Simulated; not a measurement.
## Two-dimensional Cr2CO2, first-principles data

Cr₂CO₂:
```xyz
5
Lattice="2.8938 0.0000 0.0000 -1.4469 2.5061 0.0000 0.0000 0.0000 35.0000" Properties=species:S:1:pos:R:3 pbc="T T F"
O      0.0000     1.6707    15.2950
Cr     1.4469     0.8354    16.2155
C      0.0000     0.0000    17.5000
Cr     0.0000     1.6707    18.7845
O      1.4469     0.8354    19.7050
```
The run is spin-polarised; directions of the spins, atom by atom: 0 ↑ ↓ ↑ 0.
The layer is periodic in x and y and isolated along z.

Method: the unnamed program at the PBE level (PAW). Lattice and atoms are relaxed at this level; other levels are named.

**Structure**

```json
{
 "In-plane lattice": "a = 2.894 Å",
 "distance_between_the_outermost_nuclei": "4.41 Å"
}
```

**Electronic structure**

```json
{
  "electronic_character": "metallic",
  "work_function": "6.21 eV"
}
```

**Magnetism**

```json
{
  "magnetic_order": "ferromagnetic",
  "net_moment": "0.80 μB per atom"
}
```

Space group P-3m1 (M2XT2 MXene (fcc sites)-type). The layer was typed in or built on a layer type; whether it exists free-standing was not checked. Symmetry was held in the PBE relaxation; whether a distortion lowers the energy is not shown. Magnetic state: ferromagnetic, chosen from 4 collinear starts compared on coarse meshes (ties went to the first, and starts can fall back to one state), not a proven ground state. No Hubbard U is applied. The compound may be a true metal, but semilocal functionals without U, or a wrong spin order, can also close a gap.

Potentials: the later of the program's two PAW sets.
